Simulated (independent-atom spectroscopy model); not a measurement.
Simulated without chemical shifts from Dirac-Slater cross sections, dipole angular factors and TPP-2M paths; analyser transmission is flat. The TPP-2M gap parameter is set to 0, which shortens the paths if the solid is an insulator. At this photon energy non-dipole terms are ignored and TPP-2M is extrapolated. Listed are full shells bound by more than 14 eV, with kinetic energy above 150 eV and area above 1 % of the strongest (a doublet is listed only if both partners pass the cuts on binding and kinetic energy, and then whole if its stronger partner passes 1 %); Auger lines and the 2s levels of N, O and F are left out, and shallow levels are bands in real solids. Conditions: photon energy 5414.7 eV, 45° between source and analyser; density 9.685 g/cm³.

Question: Which composition gives this spectrum?

| binding energy (eV) | relative intensity |
| --- | --- |
| 26.7 | 3.3 |
| 33.6 | 1.9 |
| 57.3 | 2.0 |
| 66.2 | 12.8 |
| 68.0 | 6.9 |
| 110.8 | 17.0 |
| 196.3 | 20.6 |
| 206.1 | 15.1 |
| 359.2 | 24.1 |
| 412.4 | 13.4 |
| 506.8 | 10.9 |
| 852.7 | 89.4 |
| 870.0 | 47.8 |
| 1008.6 | 100.0 |
| 1589.0 | 91.7 |
| 1639.0 | 65.9 |
| 2024.0 | 79.6 |
| 2264.0 | 40.2 |
| 2491.0 | 26.4 |

In this model the signal per atom, relative to the largest, is 1.00 for the peak at 1589.0, 0.218 for the peak at 1008.6.

A. LuNi
B. LuNi₅
C. LuNi₂
D. Lu₂Ni₃

Answer: B. Assignments: 26.7 Lu 5p3/2, 33.6 Lu 5p1/2, 57.3 Lu 5s, 66.2 Ni 3p3/2, 68.0 Ni 3p1/2, 110.8 Ni 3s, 196.3 Lu 4d5/2, 206.1 Lu 4d3/2, 359.2 Lu 4p3/2, 412.4 Lu 4p1/2, 506.8 Lu 4s, 852.7 Ni 2p3/2, 870.0 Ni 2p1/2, 1008.6 Ni 2s, 1589.0 Lu 3d5/2, 1639.0 Lu 3d3/2, 2024.0 Lu 3p3/2, 2264.0 Lu 3p1/2, 2491.0 Lu 3s. Intensity over signal per atom gives Lu 91.7/1.00 ≈ 92, Ni 100.0/0.218 ≈ 460, in the ratio 1 : 5.
